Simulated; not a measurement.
A starting guess for Si with vacancies, the eight-atom cubic cell of the diamond structure with one atom taken out:

```xyz
7
Lattice="5.4300 0.0000 0.0000 0.0000 5.4300 0.0000 0.0000 0.0000 5.4300" Properties=species:S:1:pos:R:3 pbc="T T T"
Si     1.3575     1.3575     1.3575
Si     0.0000     2.7150     2.7150
Si     1.3575     4.0725     4.0725
Si     2.7150     0.0000     2.7150
Si     4.0725     1.3575     4.0725
Si     2.7150     2.7150     0.0000
Si     4.0725     4.0725     1.3575
```

Problem. What pressure and largest force component does DFT-PBE with PAW potentials find here?

Solution. -1.7 GPa and 0.16 eV/Å.

Problem. Cell and atoms are relaxed under the start's symmetry. What changes?

Solution. The volume shrinks by 7.5 % and the energy changes by -19 meV/atom; space group P-43m. Structure at the end of this first relaxation, on a coarse k-mesh:
```xyz
7
Lattice="5.2911 0.0000 0.0000 0.0000 5.2911 0.0000 0.0000 0.0000 5.2911" Properties=species:S:1:pos:R:3 pbc="T T T"
Si     1.2445     1.2445     1.2445
Si     0.0000     2.6456     2.6456
Si     1.2445     4.0466     4.0466
Si     2.6456     0.0000     2.6456
Si     4.0466     1.2445     4.0466
Si     2.6456     2.6456     0.0000
Si     4.0466     4.0466     1.2445
```

The start of the workflow was typed in or built on a structure type; neither database checked (COD, Materials Project) lists it. It is a dense periodic array of vacancies in the usual diamond-type phase (space group No. 227), not a phase of its own, and was run without spin polarisation. The PBE relaxation kept the symmetry of its start; its stability against distortions is not shown here.

Potentials: the later of the program's two PAW sets.
